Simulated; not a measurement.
TePb:
```xyz
2
Lattice="0.0000 3.6449 3.6449 3.6449 0.0000 3.6449 3.6449 3.6449 0.0000" Properties=species:S:1:pos:R:3 pbc="T T T"
Te     5.4673     5.4673     5.4673
Pb     0.0000     0.0000     0.0000
```

Relaxed with HSE06. Special points in fractions of this cell's reciprocal vectors: Γ (0.000, 0.000, 0.000); X (0.500, 0.000, 0.500); U (0.625, 0.250, 0.625); K (0.375, 0.375, 0.750); L (0.500, 0.500, 0.500); W (0.500, 0.250, 0.750).

Q: List the band energies nearest the valence-band maximum at these points for DFT-HSE06 with PAW potentials.

A: In eV from the valence-band maximum; about four levels below and three above (degenerate sets whole), none deeper than 8.9 eV; points with the same levels are listed once.

| k | below | above |
|---|---|---|
| Γ | -6.62 -1.68 -1.68 -1.68 | 1.96 1.96 1.96 |
| X | -3.01 -3.01 -0.65 | 0.98 5.08 5.08 |
| U | -3.43 -2.80 -0.42 | 1.98 4.16 4.31 |
| L | -8.51 -2.28 -2.28 -2.06 | 2.83 2.83 4.32 |
| W | -3.29 -3.19 0.00 | 2.37 3.17 4.24 |

Space group F-43m (zinc blende). The cell is a constructed one: a structure type filled with these elements; neither database checked (COD, Materials Project) lists it. It is not the phase usual at ambient conditions (space group No. 225). The HSE06 relaxation kept the symmetry of its start; its stability against distortions is not shown here. The hybrid was solved on a coarse mesh, the path and, where they were found, the r²SCAN edge points; its band edges are the extreme levels among these. Spin–orbit coupling is left out wherever it is not named.

Potentials: the later of the program's two PAW sets.
